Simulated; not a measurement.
**Is this Sb3Se stable against decomposition?**

Method: DFT PBE, scalar-relativistic, plane waves, PAW. All cells share a 420 eV cutoff and Γ-centred k meshes spaced at most about 0.3 Å⁻¹ (about 0.25 or finer for metals, 2π included). No spin polarisation.

Energies over the elements count from the elements' standard structures at the same level, with no fitted energy shifts.

Temperature and zero-point effects are left out. Weakly bound directions are ill-defined at this level, which has no dispersion term (Sb2Se3 Pnma). These runs have no spin–orbit coupling, which can matter for Sb. The reference form of Se is held partly by dispersion forces, which this level lacks.

The competitors are the elements and 2 reference phases of this chemical system (from databases or known types: Sb2Se3, SbSe), relaxed at the same level; other known phases may be missing.

The candidate was reached from: DyY3 type (P6_3/mmc).

```cif
data_structure
_symmetry_space_group_name_H-M 'P 1'
_symmetry_Int_Tables_number 1
_cell_length_a 6.7427
_cell_length_b 6.7427
_cell_length_c 5.4309
_cell_angle_alpha 90.000
_cell_angle_beta 90.000
_cell_angle_gamma 120.000
_cell_volume 213.83
loop_
_atom_site_label
_atom_site_type_symbol
_atom_site_fract_x
_atom_site_fract_y
_atom_site_fract_z
_atom_site_occupancy
Sb1 Sb 0.30791 0.15395 0.75000 1
Sb2 Sb 0.84605 0.15395 0.75000 1
Sb3 Sb 0.84605 0.69209 0.75000 1
Sb4 Sb 0.69209 0.84605 0.25000 1
Sb5 Sb 0.15395 0.84605 0.25000 1
Sb6 Sb 0.15395 0.30791 0.25000 1
Se1 Se 0.66667 0.33333 0.25000 1
Se2 Se 0.33333 0.66667 0.75000 1
```

The lowest competing mixture at this composition:

| phase | space group | source | share of atoms | ΔE_f (eV/atom) |
| --- | --- | --- | --- | --- |
| Sb | - | element | 0.5833 | -0.0015 |
| Sb2Se3 | Pnma (No. 62) | Materials Project | 0.4167 | -0.263 |

The lowest database cell of Sb (-0.0015) lies slightly below the reference, hence the non-zero entry.

Problem. What are the hull's energy here, the candidate's formation energy and its margin?

Solution. The hull lies at -0.110 eV/atom, the weighted sum of the last column. The candidate has 0.256 eV/atom, which is 0.37 eV/atom above it. The candidate matches no cell in the subsets of the Crystallography Open Database and the Materials Project at hand. The margin is far too high for a likely synthesis.
